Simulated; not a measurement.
ZrN (rock salt) is sheared across one {100} plane: the third cell vector gains the shift, so faults repeat every 6.9 Å. The cut lies between planes 2.30 Å apart; the cell height is held.

```xyz
6
Lattice="3.2493 0.0000 0.0000 0.0000 3.2493 0.0000 1.6247 1.6247 6.8928" Properties=species:S:1:pos:R:3 pbc="T T T"
N      1.3539     1.3539     5.7440
N      1.3539     1.3539     1.1488
N      2.9785     2.9785     3.4464
Zr     2.9785     2.9785     5.7440
Zr     2.9785     2.9785     1.1488
Zr     1.3539     1.3539     3.4464
```

In-plane vectors a = (3.249, 0.000) Å, b = (0.000, 3.249) Å, area 10.56 Å². The shift is s times the vector a (length 3.249 Å), so s = 1 restores the start. The shift is rigid: no atom relaxes. γ = [E(shift) − E(0)] / area.

Calculation: PBE (plane waves to 420 eV, PAW, scalar-relativistic). k mesh 12×12×12 (Γ-centred), Fermi-Dirac smearing 0.05 eV. Energies are extrapolated to zero smearing. With partly filled bands, the k mesh leaves noise in γ, roughly 0.02 J/m² as judged from a few cases. Faults lie only 6.9 Å apart, and holding the cell height and the atoms raises γ above its relaxed value. The PAW data are the program's earlier set. ZrN is run without spin polarisation. ZrN was relaxed with its symmetry unable to fall. γ is measured from zero shift. The last digit holds for this mesh only.

| s | γ (J/m²) |
|---|---|
| 0.000 | 0.00 |
| 0.083 | withheld |
| 0.167 | 0.83 |
| 0.250 | 1.73 |
| 0.333 | 2.72 |
| 0.417 | 3.52 |
| 0.500 | 3.83 |
| 0.583 | 3.52 |
| 0.667 | 2.72 |
| 0.750 | 1.73 |
| 0.833 | 0.83 |
| 0.917 | withheld |

Q: Fit a Fourier form (three harmonics of 1 − cos and sin) to the given rows and predict γ at s = 0.917.

A: Least squares on the 10 given rows: γ = (1.907)·[1 − cos(2πs)] + (-0.093)·[1 − cos(4πs)], in J/m²; root-mean-square residual 0.010 J/m². At 0.917 the fit gives 0.21 J/m²; the calculation gives 0.22 J/m², so the interpolation is off by -0.01 (-4.5 %). 

(The slope of γ gives the shear force per area between the displaced halves; near zero shift its curvature is an elastic stiffness.)
